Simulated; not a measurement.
MoPd (Cmcm), relaxed with PBE (plane waves, PAW): a = 2.658 Å, b = 10.624 Å, c = 4.352 Å, α = 90.00°, β = 90.00°, γ = 90.00°.

* **ΔH_f (eV/atom)**: 0.04

### Question
The same phase is relaxed and computed with PBEsol in the same code. What are the cell and these values now?

### Answer
a = 2.630 Å, b = 10.458 Å, c = 4.304 Å, α = β = γ = 90.00°.

- ΔH_f (eV/atom) = 0.01

Typed or built starts, not in the databases checked: MoPd, Cmcm (Mo on 4c, Pd on 4c). All cells were relaxed under the symmetry of their starts (and spin orders); stability against distortions was not tested throughout. Named crystals with no word on spin ran without spin polarisation. Scalar-relativistic: spin–orbit coupling is off unless named, which matters more the heavier the elements.

Potentials: the earlier of the program's two PAW sets. The files were generated under PBE; for other functionals the program regenerates the frozen cores, and for LDA and PBEsol the local potential too.

The program is a plane-wave DFT code.

Formation energies count from the lowest solids of the elements computed at the same level, not from gases.
